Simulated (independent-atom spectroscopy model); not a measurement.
X-ray reflectivity of Sc / TaN / Fe / ZnSe / Si

Calculated: specular X-ray reflectivity by Parratt recursion with Névot-Croce roughness and Henke factors; no beam divergence or background; θ is the grazing angle of incidence, not 2θ. Photon energy 8047.8 eV; layers from the top.

```csv
layer,density (g/cm³),thickness (nm),roughness of its top (nm)
Sc,2.77,1.97,0.66
TaN,12.48,2.17,0.66
Fe,7.48,2.06,0.59
ZnSe,5.02,3.36,0.63
Si,2.33,substrate,0.65
```

```
θ (°)  log₁₀ R
  0.1    -0.02
 0.15    -0.03
  0.2    -0.05
 0.25    -0.13
  0.3    -0.23
 0.35    -0.36
  0.4    -0.53
 0.45    -0.74
  0.5    -0.98
 0.55    -1.23
  0.6    -1.47
 0.65    -1.68
  0.7    -1.86
 0.75    -2.02
  0.8    -2.17
 0.85    -2.33
  0.9    -2.51
 0.95    -2.72
    1    -2.95
 1.05    -3.22
  1.1    -3.52
 1.15    -3.84
  1.2    -4.13
 1.25    -4.26
  1.3    -4.20
 1.35    -4.10
  1.4    -4.03
 1.45    -4.00
  1.5    -4.02
 1.55    -4.07
  1.6    -4.17
 1.65    -4.30
  1.7    -4.47
 1.75    -4.68
  1.8    -4.91
 1.85    -5.14
  1.9    -5.36
 1.95    -5.54
    2    -5.71
 2.05    -5.89
```

The reflectivity stays below one half from 0.35° on. Away from its ends the grid shows 1 minimum deeper than 0.02 in log₁₀ R, and log₁₀ R is -5.9 at 2.05°.
